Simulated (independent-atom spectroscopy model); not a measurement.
K₂LiPrI₆: X-ray fluorescence

Material: K₂LiPrI₆, density 3.658 g/cm³ (from a DFT-relaxed cell). Calculated with the Sherman equation for a thick sample under monochromatic light: primary fluorescence only, ideal detector. Only a fixed set of main lines is modelled (Kα, Kβ; from Sc Lℓ, Lη, Lα, Lβ1-4,6,15, Lγ1-3; from Gd Mα and Mβ, which are rough), and Siegbahn partners within 80 eV are merged at their weighted mean. Lines under 1 keV or 0.3 % are left out.

Input settings:

```yaml
task: "xrf"
elements: ["K", "Li", "Pr", "I"]
counts: [2, 1, 1, 6]
density: 3.658   # g/cm^3
photon_energy: 40.0   # keV
incidence_angle: 30   # deg
take_off_angle: 60   # deg
```

Conditions: 40 keV photons, incidence 30°, take-off 60° from the surface.

| energy (keV) | assignment | relative intensity | depth (μm) |
| --- | --- | --- | --- |
| 3.936 | I Lα1,2 | 0.84 | 5.0 |
| 4.221 | I Lβ1 | 0.52 | 5.9 |
| 28.317 | I Kα2 | 53.5 | 58 |
| 28.612 | I Kα1 | 100.0 | 58 |
| 32.276 | I Kβ1,3 | 30.8 | 62 |
| 33.047 | I Kβ2 | 6.3 | 63 |

The depth is the 1/e sampling depth of each line in this geometry.

No peak is listed for K, Li, Pr: its lines are not excited, lie outside the range or fall under the cut.
